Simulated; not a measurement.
## What strain does to AgScSe₂ (ordering on rocksalt)

An ordered 4-atom cell of AgScSe₂ on the rocksalt lattice (R-3m), relaxed with r2SCAN in a plane-wave code. Space group R-3m (No. 166), trigonal; conventional cell a = 3.931 Å, c = 19.746 Å, 22.02 Å³ an atom. Ag is surrounded by 6 Se at 2.88 Å; Sc is surrounded by 6 Se at 2.73 Å; Se is surrounded by 3 Sc at 2.73 Å and 3 Ag at 2.88 Å.

The axes x, y and z are those of this cell:
```yaml
crystal:
  lattice:
    - [1.96538, 1.13471, 6.58209]
    - [-1.96538, 1.13471, 6.58209]
    - [0.00000, -2.26943, 6.58209]
  atoms:
    - { symbol: Ag, position: [0.00000, 0.00000, 0.00000] }
    - { symbol: Sc, position: [0.50000, 0.50000, 0.50000] }
    - { symbol: Se, position: [0.24338, 0.24338, 0.24338] }
    - { symbol: Se, position: [0.75662, 0.75662, 0.75662] }
```

Unstrained: With PBE the valence top lies at T and the conduction bottom at F, 0.960 eV higher; the smallest vertical gap, at T, is 1.432 eV. With r2SCAN the valence top lies at T and the conduction bottom at F, 1.304 eV higher; the smallest vertical gap, at T, is 1.784 eV. Meshes: PBE 8×8×8, r2SCAN 8×8×8. Strains are changes of length per length. After each strain the atoms were relaxed again with r2SCAN within the symmetry that the strain leaves, so tilts or polar shifts that break it weren't tested; points keep the names that they have in the unstrained zone. These are computed values for a spin-unpolarised cell that may be hypothetical; none is a measurement.

Changes of the least gap in eV (an overlap counts as a negative gap):
```json
{"strain": "epitaxial +5.0 % in the xy plane, free normal strain -5.55 %", "volume change (%)": "+4.1", "space group": "R-3m", "PBE": "+0.161", "r2SCAN": "+0.122", "energy rise, r2SCAN (meV/atom)": "34.6"}
{"strain": "isotropic +0.5 % on every length", "volume change (%)": "+1.5", "space group": "R-3m", "PBE": "+0.036", "r2SCAN": "+0.037", "energy rise, r2SCAN (meV/atom)": "1.0"}
```

Epitaxial +5.0 % in the xy plane, free normal strain -5.55 %. r2SCAN: the gap goes from 1.304 to 1.426 eV (+0.122 eV); the edges go from T → F to (-0.107, -0.003, 0.104) → F. Stress change with r2SCAN, compression positive: xx -4.89, yy -4.89, zz 0.00 GPa.

Isotropic +0.5 % on every length. r2SCAN: the gap goes from 1.304 to 1.341 eV (+0.037 eV). Stress change with r2SCAN, compression positive: xx -1.04, yy -1.04, zz -0.90 GPa. For r2SCAN, dE_g/d ln V = 2.5 eV over this step.

Spin-orbit coupling is left out.

Where an edge lies off the special points, it is a point of the mesh or the k point where a search put PBE's edge or least direct gap, reused for the other functionals, whose own edges may lie a little apart.

Coordinates of k points refer to the reciprocal vectors of the primitive cell of the runs.

Wall-clock times with 4 atoms in the input: PBE single point (3 runs), 6.9 to 7.5 s each; r2SCAN single point (3 runs), 16 to 19 s each. They ran on 2 threads of Intel Xeon Platinum 8259CL (Skylake/Cascade Lake). Launch command: `dft run input.yaml --threads 2 --pin off --max-ram 2211MiB --backend cpu --events-out ev --progress --plain --runs-dir out`. The times give a sense of scale, and aren't a controlled comparison. The hosts were shared, so the times are rough. The program was a development build.
